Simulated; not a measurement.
## Is this Hf₂Te stable against decomposition?

These are results of DFT PBE, scalar-relativistic, plane waves, PAW, not measurements. Settings: cutoff 420 eV, Γ-centred meshes spaced at most about 0.3 Å⁻¹, and about 0.25 Å⁻¹ or finer for metals (2π included), Gaussian smearing. No spin polarisation.

Energies over the elements count from the elements' standard structures at the same level, with no fitted energy shifts.

Temperature and zero-point effects are left out. These runs have no spin–orbit coupling, which can matter for Hf and Te. The reference form of Te is held partly by dispersion forces, which this level lacks.

The competitors are the elements and 7 reference phases of this chemical system (from databases or known types: Hf2Te, Hf2Te3, Hf3Te2, Hf5Te4, HfTe2, HfTe3, HfTe5), relaxed at the same level; other known phases may be missing.

The candidate was reached from: CeSe2 type (P4/nmm).

```cif
data_structure
_symmetry_space_group_name_H-M 'P4/nmm:1'
_symmetry_Int_Tables_number 129
_cell_length_a 4.1608
_cell_length_b 4.1608
_cell_length_c 7.6820
_cell_angle_alpha 90.000
_cell_angle_beta 90.000
_cell_angle_gamma 90.000
_cell_volume 132.99
loop_
_atom_site_label
_atom_site_type_symbol
_atom_site_symmetry_multiplicity
_atom_site_Wyckoff_symbol
_atom_site_fract_x
_atom_site_fract_y
_atom_site_fract_z
_atom_site_occupancy
Hf1 Hf 2 c 0.00000 0.50000 0.34515 1
Hf2 Hf 2 a 0.00000 0.00000 0.00000 1
Te1 Te 2 c 0.00000 0.50000 0.71887 1
```

Q: Into what would it decompose?

A: Its formation energy is -0.268 eV/atom. The lowest competing mixture at this composition is this:

```tsv
phase	space group	source	share of atoms	ΔE_f (eV/atom)
Hf	-	element	0.1667	-0.0012
Hf3Te2	I4/mmm (No. 139)	Materials Project	0.8333	-0.601
```

The lowest database cell of Hf (-0.0012) lies slightly below the reference, hence the non-zero entry.

The mixture lies at -0.501 eV/atom, and the candidate lies 0.23 eV/atom above it. The candidate matches no cell in the subsets of the Crystallography Open Database and the Materials Project at hand. The margin is far too high for a likely synthesis. It has the Cu2Sb type.
